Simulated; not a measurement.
Theory: DFT PBE, scalar-relativistic, plane waves, PAW. Cutoff 420 eV, Γ-centred meshes of about 0.25 Å⁻¹ or finer for metals and 0.3 Å⁻¹ for insulators (2π included), Gaussian smearing. No spin polarisation.

A search for Be₃Te₂O relaxed 19 candidates briefly (structure types from databases with the species swapped, cells proposed by chemical analogy and random cells on Wyckoff sites, of up to 12 atoms) and refined the best few, then tested the leader with random kicks and phonons.

The zero of energy is the elements' standard structures at the same level (O₂ as a molecule); no fitted shifts are applied.

Task: What did the search find?

Result: Space group Cm (No. 8), monoclinic, a = 6.157 Å, b = 10.789 Å, c = 4.024 Å, β = 123.4°. Be on a site of symmetry 1 is surrounded by 1 O at 1.59 Å and 3 Te at 2.50–2.55 Å; Be on a site of symmetry m has 1 O at 1.52 Å and 2 Te at 2.41 Å; Te has 4 Be at 2.41–2.55 Å; O has 3 Be at 1.52–1.59 Å. It came from a cell proposed by chemical analogy (Imm2), after a further fall when its atoms were moved at random. Its energy over the elements is −0.939 eV/atom, and it has a gap of 1.96 eV on the mesh. Its phonons show no imaginary mode at Γ, the only point computed. With its atoms moved at random it came back.

```cif
data_structure
_symmetry_space_group_name_H-M 'P 1'
_symmetry_Int_Tables_number 1
_cell_length_a 6.2110
_cell_length_b 6.2110
_cell_length_c 4.0238
_cell_angle_alpha 105.828
_cell_angle_beta 105.828
_cell_angle_gamma 120.576
_cell_volume 111.59
loop_
_atom_site_label
_atom_site_type_symbol
_atom_site_fract_x
_atom_site_fract_y
_atom_site_fract_z
_atom_site_occupancy
Be1 Be 0.33057 0.07824 0.24308 1
Be2 Be 0.07824 0.33057 0.24308 1
Be3 Be 0.78360 0.78360 0.09753 1
Te1 Te 0.65530 0.32356 0.99142 1
Te2 Te 0.32356 0.65530 0.99142 1
O1 O 0.04868 0.04868 0.15237 1
```

It is the lowest that this search found, not a proven ground state; larger cells weren't tried, and a mixture of other phases may lie lower. These runs have no spin–orbit coupling, which can matter for Te. Kohn–Sham gaps at this level usually fall short of measured ones. The missing spin–orbit coupling can work the other way here. The reference form of Te is held partly by dispersion forces, which this level lacks. The runs of the search kept here took about 290 CPU minutes on Intel(R) Xeon(R) Processor @ 2.50GHz (Skylake/Cascade Lake), a shared host. Some types were kept out of the candidates beforehand, so the set may lack a known form.
